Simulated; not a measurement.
Crystals of one structure type (bcc (W type)) and one family of elements, relaxed and computed with plane-wave PAW PBE.

```
crystal  V (Å³/atom)  K_Hill (GPa)
-------  -----------  ------------
Na             36.96           7.8
K              73.66           3.6
Rb             91.19             ?
Cs            117.06           1.9
```

**Question.** Fit a straight line to ln K against ln V and predict the withheld value.

**Answer.** Least squares on the 3 shown rows: ln K = -1.22 × ln V + (6.479), with a scatter of 3 %. For Rb this gives 2.6. The run itself gave 2.8, close to the line. Two parameters fitted to three rows leave one degree of freedom, so the scatter understates the line's uncertainty, and this small difference doesn't show that Rb departs from the trend.

All cells were relaxed under the symmetry of their starts (and spin orders); stability against distortions was not tested throughout. Scalar-relativistic: spin–orbit coupling is off unless named, which matters more the heavier the elements.

Potentials: the later of the program's two PAW sets.
